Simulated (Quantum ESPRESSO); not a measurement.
pw.x input (Quantum ESPRESSO 7.5; PBE, PseudoDojo stringent norm-conserving files, scalar-relativistic):

```
&CONTROL
  calculation = 'scf'
  pseudo_dir = './pseudo'
  outdir = './out'
  tprnfor = .true.
  tstress = .true.
/
&SYSTEM
  ibrav = 0
  nat = 4
  ntyp = 1
  ecutwfc = 124.0
  ecutrho = 496.0
  occupations = 'smearing'
  smearing = 'fd'
  degauss = 0.002
  nbnd = 52
/
&ELECTRONS
  conv_thr = 4e-10
/
ATOMIC_SPECIES
Ge 72.6300 Ge.upf
CELL_PARAMETERS angstrom
  4.005609684005   0.000000000000   0.000000000000
 -2.002804842002   3.468959743993   0.000000000000
  0.000000000000   0.000000000000   6.576876337000
ATOMIC_POSITIONS crystal
Ge   0.666666667000   0.333333333000   0.062578142400
Ge   0.333333333667   0.666666666333   0.937421857600
Ge   0.333333333667   0.666666666333   0.562578142400
Ge   0.666666667000   0.333333333000   0.437421857600
K_POINTS automatic
9 9 4 0 0 0
```

End of the output:

```

[...]
     the Fermi energy is    10.2646 ev
!    total energy              =   -2237.15671053 Ry
     estimated scf accuracy    <          2.6E-10 Ry
     smearing contrib. (-TS)   =      -0.00002424 Ry
     internal energy E=F+TS    =   -2237.15668629 Ry
     The total energy is F=E-TS. E is the sum of the following terms:
     one-electron contribution =   -2034.67656053 Ry
     hartree contribution      =     988.97509728 Ry
     xc contribution           =    -220.38645080 Ry
     ewald contribution        =    -971.06877225 Ry
     convergence has been achieved in   7 iterations
     Forces acting on atoms (cartesian axes, Ry/au):
     atom    1 type  1   force =    -0.00000000   -0.00000000    0.00034661
     atom    2 type  1   force =     0.00000000    0.00000000   -0.00034661
     atom    3 type  1   force =     0.00000000    0.00000000    0.00034661
     atom    4 type  1   force =     0.00000000    0.00000000   -0.00034661
     Total force =     0.000693     Total SCF correction =     0.000022
     Computing stress (Cartesian axis) and pressure
          total   stress  (Ry/bohr**3)                   (kbar)     P=       28.74
   0.00018292  -0.00000000   0.00000000           26.91       -0.00        0.00
  -0.00000000   0.00018292   0.00000000           -0.00       26.91        0.00
   0.00000000   0.00000000   0.00022031            0.00        0.00       32.41
```

Spin-orbit coupling is not included.

Geometry relaxed with PBEsol.
